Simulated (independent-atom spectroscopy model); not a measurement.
Simulated ion backscattering from a thin film (Rutherford cross sections with L'Ecuyer screening, mean atomic weights, no energy loss or resonances); ideal resolution, and atoms about as light as the ion give no peak. Conditions: 1 MeV ⁴He ions, scattering angle 160°.

Q: Which composition gives this spectrum?

| energy (keV) | relative intensity |
| --- | --- |
| 671 | 15.5 |
| 807 | 22.1 |
| 821 | 100.0 |

In this model the signal per atom, relative to the largest, is 0.309 for the peak at 671, 0.886 for the peak at 807, 1.00 for the peak at 821.

A. K₃GeSe₃
B. K₂Ge₃Se₃
C. K₂GeSe₄
D. K₂GeSe₃

A: C. Assignments: 671 K, 807 Ge, 821 Se. Intensity over signal per atom gives K 15.5/0.309 ≈ 50, Ge 22.1/0.886 ≈ 25, Se 100.0/1.00 ≈ 100, in the ratio 2 : 1 : 4.
